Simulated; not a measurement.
In r²SCAN+D4 (plane waves, PAW), Yb in the fcc (Cu type) structure (Fm-3m) relaxes to a = 5.174 Å. Yb has 12 nearest neighbours from 3.66 Å (cuboctahedral).

Electronic character: barely metallic, close to a semimetal. The 14×14×14 k-mesh shows a gap of 0.04 eV between filled and empty bands, less than the smearing width of 0.1 eV, so it does not show a true gap. The magnetic state found is non-magnetic (starting moments vanished).

Its a lies over 2 % below tabulated measurements. This is no change of valence: the 4f shell stays nearly full (about 13.8 electrons), as in ordinary divalent Yb.

The r²SCAN+D4 relaxation kept the symmetry of its start. The workflow began spin-polarised and lost its moments. The volume lies over 15 % below that of the usual cell of this phase. The 4f shell is in the valence. No Hubbard U is applied. The pairwise dispersion correction was not fitted to metals. Spin–orbit coupling is left out wherever it is not named.

Potentials: the earlier of the program's two PAW sets. The files were generated under PBE; for other functionals the program regenerates the frozen cores, and for LDA and PBEsol the local potential too.
